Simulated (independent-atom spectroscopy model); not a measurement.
**X-ray reflectivity of W / Si**

Simulated: specular X-ray reflectivity by Parratt recursion with Névot-Croce roughness and Henke factors; no beam divergence or background; θ is the grazing angle of incidence, not 2θ. Photon energy 10000 eV; layers from the top.

| layer | density (g/cm³) | thickness (nm) | roughness of its top (nm) |
| --- | --- | --- | --- |
| W | 17.18 | 10.4 | 0.58 |
| Si | 2.33 | substrate | 0.45 |

(θ (°), log₁₀ R): (0.100, -0.01), (0.150, -0.02), (0.200, -0.03), (0.250, -0.05), (0.300, -0.07), (0.350, -0.12), (0.400, -0.24), (0.450, -0.56), (0.500, -1.46), (0.550, -2.01), (0.600, -1.48), (0.650, -1.50), (0.700, -1.81), (0.750, -2.50), (0.800, -3.83), (0.850, -2.65), (0.900, -2.39), (0.950, -2.43), (1.000, -2.70), (1.050, -3.30), (1.100, -5.74), (1.150, -3.62), (1.200, -3.23), (1.250, -3.19), (1.300, -3.36), (1.350, -3.77), (1.400, -4.74), (1.450, -4.86), (1.500, -4.12), (1.550, -3.93), (1.600, -3.98), (1.650, -4.24), (1.700, -4.77), (1.750, -5.78), (1.800, -5.13), (1.850, -4.74), (1.900, -4.67), (1.950, -4.79), (2.000, -5.10), (2.050, -5.67), (2.100, -6.07), (2.150, -5.65), (2.200, -5.44), (2.250, -5.44), (2.300, -5.61), (2.350, -5.94), (2.400, -6.40), (2.450, -6.50), (2.500, -6.27), (2.550, -6.18)

The reflectivity stays below one half from 0.45° on. Away from its ends the grid shows 7 minima deeper than 0.02 in log₁₀ R, and log₁₀ R is -6.2 at 2.55°.
